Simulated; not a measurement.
H$_{4}$BrN in space group P-43m (No. 215; H on 4e, Br on 1b, N on 1a) under volume change, plane-wave PAW r²SCAN+D4, shape and atoms relaxed at each volume.

```tsv
V (Å³/atom)	E − E(relaxed) (meV/atom)	P (GPa)	gap on the k-mesh (eV)
9.717	___	___	___
10.037	3.1	1.69	5.13
10.357	0.7	0.76	4.97
10.677	0.0	0.00	4.83
10.998	0.6	-0.62	4.70
11.318	2.4	-1.11	4.58
11.638	___	___	___
```

Q: Complete the blanks.

A: 
- 11.638, E − E(relaxed) (meV/atom): 5.2
- 11.638, P (GPa): -1.58
- 11.638, gap on the k-mesh (eV): 4.47
- 9.717, E − E(relaxed) (meV/atom): 7.4
- 9.717, P (GPa): 2.70
- 9.717, gap on the k-mesh (eV): 5.30

Q: What does a third-order Birch–Murnaghan fit give for V₀, B₀ and B′?

A: V₀ = 10.69 Å³/atom, B₀ = 22.7 GPa, B′ = 4.8.

Q: How does the gap respond to pressure near equilibrium?

A: dE_g/d ln V ≈ -4.6 eV, so dE_g/dP = −(dE_g/d ln V)/B₀ ≈ 200 meV/GPa (for the gap sampled on this mesh).

The first step of the workflow began from a Materials Project structure, measured or hypothetical; the Crystallography Open Database files this formula in space group No. 215, but the cells were not matched. Whether it is the stable phase at ambient conditions was not checked. The cell was relaxed with r²SCAN+D4 under the symmetry of its start; whether a distortion lowers the energy is not shown. Spin–orbit coupling is left out wherever it is not named.

Potentials: the later of the program's two PAW sets.
